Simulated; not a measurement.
Here is the system:

GaN (rock salt, Fm-3m), a = 4.209 Å, b = 4.209 Å, c = 4.209 Å, α = 90.00°, β = 90.00°, γ = 90.00°; the cell used has 2 atoms.

This is the HSE06-relaxed structure.

Question: All from HSE06 in a plane-wave PAW code, unless another level is named. Give the band gap.

Answer: 1.94 eV (indirect).

Question: Next, the smallest direct gap on the standard path?

Answer: 4.22 eV.

Question: Predict the conduction-band minimum.

Answer: at X (3 equivalent valleys).

Question: Next, the valence-band maximum?

Answer: on the K–Γ line, 53 % of the way from K.

This is a known high-pressure phase of the composition, computed here at zero pressure and temperature. The HSE06 relaxation kept the symmetry of its start; whether a distortion lowers the energy is not shown. The volume moved by -29 % from the first starting cell, a tenorite-type guess that a PBEsol relaxation had already turned into rock salt; the HSE06 relaxation itself changed it little. The hybrid was solved on a coarse mesh, the path and, where they were found, the r²SCAN edge points; its band edges are the extreme levels among these. Scalar-relativistic: spin–orbit coupling is off unless named, which matters more the heavier the elements.

Potentials: the later of the program's two PAW sets.
